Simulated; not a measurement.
All numbers below come from an electronic-structure code, DFT PBE, scalar-relativistic, plane waves, PAW. Settings: cutoff 420 eV, Γ-centred meshes spaced at most about 0.3 Å⁻¹ (2π included), Gaussian smearing. No spin polarisation.

All energies are static (0 K, no zero-point motion).

Compare these two cells of SnPb2S3, each relaxed at this level.

A.

```
Sn Pb S
1.0
     4.21275    0.00000    0.00000
    -2.10637    3.64835    0.00000
     0.00000    0.00000   10.32266
Sn Pb S
1 2 3
Direct
  0.00000 0.00000 0.00000
  0.66667 0.33333 0.33047
  0.33333 0.66667 0.66953
  0.33333 0.66667 0.15980
  0.00000 0.00000 0.50000
  0.66667 0.33333 0.84020
```

B.

```
Sn Pb S
1.0
    -2.10694    2.10694    8.94000
     2.10694   -2.10694    8.94000
     2.10694    2.10694   -8.94000
Sn Pb S
1 2 3
Direct
  0.00000 0.00000 0.00000
  0.66588 0.66588 0.00000
  0.33412 0.33412 0.00000
  0.83655 0.83655 0.00000
  0.50000 0.50000 0.00000
  0.16345 0.16345 0.00000
```

Question: Which placement of the atoms is lower in energy, and by how much?

Answer: They are level within the accuracy (under 1 meV/atom apart). The two share one framework of sites and differ in which element sits where. A has Sn and Pb ordered on rock salt sites, space group P-3m1 (No. 164), 26.4 Å³/atom and a gap of 0.14 eV on its mesh; B has Sn and Pb ordered on rock salt sites, space group I4/mmm (No. 139), 26.5 Å³/atom and a gap of 0.07 eV. Counting S atoms around Pb and Sn (those within 1.25 times the shortest such distance or 1.15 times the sum of covalent radii, 1.27 where that leaves under three; the shortest distance is added where it exceeds 1.18 times the sum of covalent radii), A and B both have Sn 6 from 2.9 Å, Pb 6 from 3.0 Å. In A, around Sn lie 6 S at 2.94 Å; around Pb lie 6 S at 3.00 Å; S on a site of symmetry 3m has 3 Sn at 2.94 Å and 3 Pb at 3.00 Å; 1 more site not described. In B, Sn has 6 S at 2.92–2.98 Å; Pb is surrounded by 6 S at 2.97–3.05 Å; S on a site of symmetry 4mm is surrounded by 1 Sn at 2.92 Å and 5 Pb at 2.98–3.05 Å; 1 more site not described. Both come from invented guesses. Shaken at random and relaxed again, A came back. Checks on A: imaginary modes on a 2×2×1 q mesh (to 37i cm⁻¹).

These runs have no spin–orbit coupling, which can matter for Pb. Kohn–Sham gaps at this level usually fall short of measured ones. The missing spin–orbit coupling can work the other way here. Cells without such a test can be saddle points.
